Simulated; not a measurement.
Polymorphs of CsCl, each relaxed with PBEsol in a plane-wave PAW code:

A: rock salt (Fm-3m)
a = b = c = 6.8982 Å, α = β = γ = 90.00°

```csv
atom,site,symmetry,x,y,z
Cs,4a,m-3m,0.0000,0.0000,0.0000
Cl,4b,m-3m,0.5000,0.5000,0.5000
```

B: CsCl type (Pm-3m)
a = 4.068 Å, b = 4.068 Å, c = 4.068 Å, α = 90.00°, β = 90.00°, γ = 90.00°

| atom | site | symmetry | x | y | z |
|---|---|---|---|---|---|
| Cs | 1a | m-3m | 0.0000 | 0.0000 | 0.0000 |
| Cl | 1b | m-3m | 0.5000 | 0.5000 | 0.5000 |

### Question
Rank these by energy per atom at 0 K (lowest first), as PBEsol gives it.

### Answer
A (+0 meV/atom), B (+13 meV/atom)

### Question
Give each one's gap.

### Answer
A 4.89 eV; B 5.23 eV.

Not the usual ambient phase: A. All cells were relaxed under the symmetry of their starts (and spin orders); stability against distortions was not tested throughout. Spin–orbit coupling is left out wherever it is not named.

Energies hold the estimated change up to a 700 eV cutoff; steps of a few meV lie near the error of the meshes.

Potentials: the later of the program's two PAW sets.
